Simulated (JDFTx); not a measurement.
ScB2(1 0 -1 0) slab cut from bulk ScB2 (space group P6/mmm, indices of the conventional cell, lattice of the Materials Project entry mp-2252, not re-optimised): 8 atoms in 8 planes, a 1x1 cell of 11.12 Å² (|a| = 3.145, |b| = 3.535 Å), 5.7 Å between the outermost planes, B outermost, slab composition Sc2B6, cell height 22.4 Å, 8×6×1 k mesh, Fermi smearing 0.01 Ha, no spin polarisation. Whether this polymorph is the ambient one wasn't checked. Neither spin polarisation nor a larger cell was tried.

Profiles through the double layer of this slab, charged, in linear PCM (GLSSA13), water, 0.5 M NaCl; PBE, GBRV ultrasoft potentials, plane waves to 20/100 Ha, JDFTx (a modified build). z is the height above the outermost atoms, φ the plane-averaged electrostatic potential energy of an electron (zero in the bulk liquid), ρ_b the bound charge of solvent and ions, s the cavity shape function (0 in the solid, 1 in the liquid).

```json
[
 {"z (Å)": "0.87", "n (e/Å³)": "0.0629", "s": "0.00", "φ (eV)": "-1.287", "ρ_b (10⁻³ e/Å³)": "-0.69"},
 {"z (Å)": "1.34", "n (e/Å³)": "0.0151", "s": "0.02", "φ (eV)": "-0.458", "ρ_b (10⁻³ e/Å³)": "-8.16"},
 {"z (Å)": "1.80", "n (e/Å³)": "0.0033", "s": "0.38", "φ (eV)": "-0.072", "ρ_b (10⁻³ e/Å³)": "-5.37"},
 {"z (Å)": "2.27", "n (e/Å³)": "0.0008", "s": "0.97", "φ (eV)": "-0.058", "ρ_b (10⁻³ e/Å³)": "0.60"},
 {"z (Å)": "2.74", "n (e/Å³)": "0.0002", "s": "1.00", "φ (eV)": "-0.051", "ρ_b (10⁻³ e/Å³)": "0.20"},
 {"z (Å)": "3.20", "n (e/Å³)": "0.0000", "s": "1.00", "φ (eV)": "-0.046", "ρ_b (10⁻³ e/Å³)": "0.04"},
 {"z (Å)": "3.67", "n (e/Å³)": "0.0000", "s": "1.00", "φ (eV)": "-0.041", "ρ_b (10⁻³ e/Å³)": "0.00"},
 {"z (Å)": "4.14", "n (e/Å³)": "0.0000", "s": "1.00", "φ (eV)": "-0.037", "ρ_b (10⁻³ e/Å³)": "-0.01"},
 {"z (Å)": "4.60", "n (e/Å³)": "0.0000", "s": "1.00", "φ (eV)": "-0.033", "ρ_b (10⁻³ e/Å³)": "-0.01"},
 {"z (Å)": "5.07", "n (e/Å³)": "0.0000", "s": "1.00", "φ (eV)": "-0.030", "ρ_b (10⁻³ e/Å³)": "-0.01"},
 {"z (Å)": "5.54", "n (e/Å³)": "0.0000", "s": "1.00", "φ (eV)": "-0.027", "ρ_b (10⁻³ e/Å³)": "-0.01"},
 {"z (Å)": "6.00", "n (e/Å³)": "0.0000", "s": "1.00", "φ (eV)": "-0.024", "ρ_b (10⁻³ e/Å³)": "-0.01"},
 {"z (Å)": "6.47", "n (e/Å³)": "0.0000", "s": "1.00", "φ (eV)": "-0.022", "ρ_b (10⁻³ e/Å³)": "-0.01"},
 {"z (Å)": "6.94", "n (e/Å³)": "0.0000", "s": "1.00", "φ (eV)": "-0.019", "ρ_b (10⁻³ e/Å³)": "-0.01"},
 {"z (Å)": "7.40", "n (e/Å³)": "0.0000", "s": "1.00", "φ (eV)": "-0.017", "ρ_b (10⁻³ e/Å³)": "-0.01"},
 {"z (Å)": "7.87", "n (e/Å³)": "0.0000", "s": "1.00", "φ (eV)": "-0.016", "ρ_b (10⁻³ e/Å³)": "0.00"}
]
```

### Question
Is the electrode positively or negatively charged, and roughly by how much?

### Answer
Positively: σ = 10.2 μC/cm² per face. The liquid's bound charge is of the opposite sign overall, and far from the surface φ decays with the screening length (4.3 Å).
